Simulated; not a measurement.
GaCuSe$_{2}$, in the lowest of the structures calculated here: I-42d (No. 122), tI16, chalcopyrite type; a = 5.570 Å, b = 5.570 Å, c = 11.075 Å, α = 90.00°, β = 90.00°, γ = 90.00°; Cu 4a (0.000, 0.000, 0.000); Ga 4b (0.000, 0.000, 0.500); Se 8d (0.250, 0.258, 0.375). Level of theory: PBEsol (plane waves to 420 eV, PAW, scalar-relativistic). Element references, the lowest calculated here: Se (P3₁21), Cu (Fm-3m), Ga (Cmce).

Total energies (eV/atom, σ → 0; comparable only within this code, potentials and settings):

```json
[
 {"phase": "GaCuSe2 (I-42d)", "E (eV/atom)": "-5295.553"},
 {"phase": "Se (P3₁21)", "E (eV/atom)": "-5424.207"},
 {"phase": "Cu (Fm-3m)", "E (eV/atom)": "-6588.774"},
 {"phase": "Ga (Cmce)", "E (eV/atom)": "-3743.203"},
 {"phase": "Ga2Se3 (Cc)", "E (eV/atom)": "-4752.365"}
]
```

What is the formation energy of this I-42d form of GaCuSe2 from the elements?

E_f = -5295.553 − [1 × (-3743.203) + 1 × (-6588.774) + 2 × (-5424.207)] / 4 = -0.46 eV/atom (-1.8 eV per formula unit).

Static energies, no anion corrections, no zero-point energy. Values are rounded to 0.01 eV/atom. The compounds carry no spin polarisation.
